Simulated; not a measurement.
# NaCl and its competing phases

All numbers below come from an electronic-structure code, DFT PBE+D3(BJ), scalar-relativistic, plane waves, PAW. Settings: cutoff 420 eV, Γ-centred meshes spaced at most about 0.3 Å⁻¹ (2π included), Gaussian smearing. No spin polarisation.

The zero of energy is the elements' standard structures at the same level (Cl₂ as a molecule); no fitted shifts are applied.

All energies are static (0 K, no zero-point motion).

The competitors are the elements and 2 reference phases of this chemical system (from databases or known types: Na2Cl, NaCl), relaxed at the same level; other known phases may be missing.

The candidate was reached from: a relaxed cell, shaken at random and relaxed again.

```
CELL_PARAMETERS angstrom
4.57956 0.00000 0.00000
0.00000 5.57722 0.00000
-2.09341 0.00000 4.14229
ATOMIC_POSITIONS crystal
Na 0.33030 0.75000 0.17273
Na 0.66970 0.25000 0.82727
Cl 0.67134 0.75000 0.82411
Cl 0.32866 0.25000 0.17589
```

Q: Is it stable, and against what?

A: Not the lowest form: another structure of the same formula lies lower. Its formation energy is -1.899 eV/atom. The lowest competing phase at this composition is this:

```
phase      space group             source  share of atoms  ΔE_f (eV/atom)
 NaCl  Fm-3m (No. 225)  Materials Project          1.0000          -1.975
```

The candidate lies 76 meV/atom above this phase. The candidate matches no cell in the subsets of the Crystallography Open Database and the Materials Project at hand. It is metastable at best. Checks: no imaginary mode on a 2×1×2 q mesh.
